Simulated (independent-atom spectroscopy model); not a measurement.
## Angle-resolved photoemission from 13 nm Be on Si

Calculated: angle-resolved photoelectron peak ratio of a uniform film on a substrate, with effective attenuation lengths from TPP-2M inelastic mean free paths (nominal band gaps) corrected for elastic scattering by the single-scattering albedo, Dirac-Hartree-Slater cross sections, magic-angle geometry in the dipole approximation. Angles are from the surface normal. Film Be (1.69 g/cm³) on Si (2.33 g/cm³), photon energy 1486.7 eV, peaks Be 1s (film) and Si 2s (substrate).

Attenuation lengths: 3.11 nm for the film peak in the film, 3.04 nm for the substrate peak in the film and 2.75 nm in the substrate.

The ratio is R = R∞·[1 − exp(−d/(L_f cos θ))]/exp(−d/(L_s cos θ)), with L_f and L_s the first two lengths and R∞ = 0.5184 the ratio of the bulk signals, which holds the third.

| emission angle (°) | film/substrate ratio |
| --- | --- |
| 0 | 36.7 |
| 10 | 39.2 |
| 20 | 48.5 |
| 30 | 71.6 |
| 40 | 137 |
| 45 | 218 |
